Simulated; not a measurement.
How the vibrations of ScPd3 change with volume

Level of theory: DFT PBEsol, scalar-relativistic, plane waves, PAW. Settings: 420 eV plane-wave cutoff, Γ-centred 10×10×10 mesh, Fermi-Dirac smearing of 0.15 eV. No spin polarisation. Phonons by linear response, acoustic sum rule imposed.

Relaxed structure:
Space group Pm-3m (No. 221). a = 3.943 Å, b = 3.943 Å, c = 3.943 Å, α = 90.00°, β = 90.00°, γ = 90.00°
```json
{"atom": "Sc", "site": "1a", "symmetry": "m-3m", "x": "0.0000", "y": "0.0000", "z": "0.0000"}
{"atom": "Pd", "site": "3c", "symmetry": "4/mm.m", "x": "0.0000", "y": "0.5000", "z": "0.5000"}
```

In a metal, frequencies depend on the k mesh and the smearing, soft modes most.


Task: Give the optical frequencies at Γ (cm⁻¹) at the three volumes and the mode Grüneisen parameters.

Result:
| 0.98 V | V | 1.02 V | γ | degeneracy |
| --- | --- | --- | --- | --- |
| 147 | 141 | 135 | 2.16 | 3 |
| 174 | 167 | 159 | 2.31 | 3 |
| 227 | 215 | 204 | 2.61 | 3 |

Task: What pressures hold the two strained cells, and what bulk modulus follows?

Result: 3.58 GPa at 0.98 V and -3.18 GPa at 1.02 V, so B = −dP/d ln V ≈ 169 GPa.

Wall times, where recorded: PBEsol single point (2 runs, 4 atoms), 6.2 to 6.4 s each; PBEsol cell relaxation (4 atoms), 32 s; PBEsol phonon run (3 runs), 4.1 to 4.2 min each. They ran on one thread of Arm Neoverse V1. The times give a sense of scale, and aren't a controlled comparison. The hosts were shared, and the program was a development build.
